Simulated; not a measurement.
The computed numbers are results of r²SCAN, scalar-relativistic (collinear spin) in a plane-wave PAW code at 500 eV, 10×10×10 k-mesh, Gaussian smearing of 0.05 eV; PAW files: the program's generated set soft_2.

A crystal of composition XBi, relaxed at this level of theory, gives this pattern between 10° and 80°.

Cu Kα1 powder pattern (kinematic, no thermal factors).
| 2θ (°) | relative intensity |
| --- | --- |
| 32.71 | 100 |
| 46.94 | 19 |
| 58.38 | 40 |
| 68.55 | 13 |
| 78.05 | 18 |

Question: Which lattice and cell does the pattern come from?

Answer: Cubic, space group Pm-3m (No. 221), a = 3.869 Å, b = 3.869 Å, c = 3.869 Å, α = 90.00°, β = 90.00°, γ = 90.00°. The line positions fix the lattice at most, not the space group, and lines under 1 % of the strongest aren't listed; this is the group of the computed cell.

The calculation on XBi, where X is one element, gave:

```json
{
  "Band gap": "zero (metallic)",
  "Density of states at the Fermi level": "about 0.5 states/(eV·atom)",
  "Magnetic state": "ferromagnetic (the only order tried)",
  "Site spin moments": "X 1.50; Bi -0.10 μB",
  "Spin moment of the cell": "1.97 μB",
  "Bader charges": "X 1.19; Bi -1.19 e",
  "f electrons (orthogonalised atomic orbitals)": "X 1.77",
  "Formation energy from the elements (0 K, uncorrected)": "-0.28 eV/atom"
}
```

The electronic state has lower symmetry than the lattice and leaves a non-hydrostatic stress of up to 1.4 GPa in this cell.

Sites: X on 1a, Bi on 1b.

Question: Which element is X?
A. Pa
B. Ra
C. Th
D. Fr

Answer: A. X is Pa, so the compound is PaBi.

This is a trial structure: such lanthanide and actinide compounds mostly take the rock-salt structure.

For elements this heavy, spin–orbit coupling would shift levels and gaps; it isn't included here. The run wasn't fully tested for a lower electronic state. The order of the orbitals lowers the symmetry, along an axis that is one of several equivalent ones. Site moments are of spin, integrated over atomic spheres. No antiparallel order was tried.

Timing: the run behind this (2 atoms in its input, 2 SCF iterations) took 26 s on 2 threads (processor not recorded). The program was a development build.
